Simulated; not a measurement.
MgSe:
Space group P6₃mc (No. 186); a = 4.229 Å, b = 4.229 Å, c = 6.813 Å, α = 90.00°, β = 90.00°, γ = 120.00°

| atom | site | symmetry | x | y | z |
|---|---|---|---|---|---|
| Mg | 2b | 3m. | 0.6667 | 0.3333 | 0.4979 |
| Se | 2b | 3m. | 0.3333 | 0.6667 | 0.3771 |

This is the HSE06-relaxed structure.

All from HSE06 (plane waves, PAW), unless another level is named. Estimate the band gap.

3.62 eV (direct).

Give the gap with spin–orbit coupling.

3.50 eV (at the special points and the edges found without it).

Give the valence-band maximum.

at Γ.

Space group P6_3mc (wurtzite). The workflow started from a Materials Project entry (that database holds measured and hypothetical structures alike); the Crystallography Open Database copy checked does not list it. COD files the formula under space group No. 225. Whether it is the stable phase at ambient conditions was not checked. The cell was relaxed with HSE06 under the symmetry of its start; whether a distortion lowers the energy is not shown. The hybrid was solved on a coarse mesh, the path and, where they were found, the r²SCAN edge points; its band edges are the extreme levels among these. Spin–orbit coupling is left out wherever it is not named.

Potentials: the earlier of the program's two PAW sets. The files were generated under PBE; for other functionals the program regenerates the frozen cores, and for LDA and PBEsol the local potential too.
